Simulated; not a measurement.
RbCl (rock salt, space group No. 225) under volume change, PBEsol (plane waves, PAW), scaled uniformly.

```
V (Å³/atom)  E − E(relaxed) (meV/atom)  P (GPa)  gap on the k-mesh (eV)
-----------  -------------------------  -------  ----------------------
31.861                            17.8     1.99                    5.19
32.911                             7.4     1.20                    5.09
33.961                             1.7     0.55                    4.99
35.012                             0.0     0.00                    4.90
36.062                             1.5    -0.45                    4.81
37.112                             5.7    -0.83                    4.73
38.163                            12.2    -1.14                    4.66
```

Problem. What does a third-order Birch–Murnaghan fit give for V₀, B₀ and B′?

Solution. V₀ = 35.02 Å³/atom, B₀ = 16.5 GPa, B′ = 5.1.

Problem. How does the gap respond to pressure near equilibrium?

Solution. dE_g/d ln V ≈ -3.0 eV, so dE_g/dP = −(dE_g/d ln V)/B₀ ≈ 180 meV/GPa (for the gap sampled on this mesh).

Space group Fm-3m (rock salt). The cell was relaxed with PBEsol under the symmetry of its start. Spin–orbit coupling is left out wherever it is not named.

Potentials: the later of the program's two PAW sets.
